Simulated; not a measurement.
According to DFT-r²SCAN+D4 with PAW potentials, C in the hexagonal phase (P6_3/mmc; C on 12j, C on 12j) relaxes to a = 6.845 Å, c = 6.719 Å. C on 12j has 3 nearest neighbours from 1.40 Å (trigonal planar).

It is gapped at this level: 0.26 eV (smallest direct gap 0.27 eV). The valence maximum lies at M and the conduction minimum on the L–M line, 58 % of the way from L (6 equivalent valleys). HSE06 on the same cell gives 0.63 eV. Electrons at the band edge weigh 0.040, 0.76, 3.3 mₑ (principal values). The hole mass is 0.042, 0.37, 9.1 mₑ (principal values).

An equation-of-state fit gives a bulk modulus of 23.8 GPa. The relaxed-ion elastic constants in GPa are C11 = 628, C12 = 262, C13 = -2.9, C33 = 25.3, C44 = 1.4.

The start of the workflow was typed in or built on a structure type. Its sites differ from those of the usual phase in this space group: another stacking or structure type. Symmetry was held in the r²SCAN+D4 relaxation; its stability against distortions is not shown here.

Potentials: the later of the program's two PAW sets.
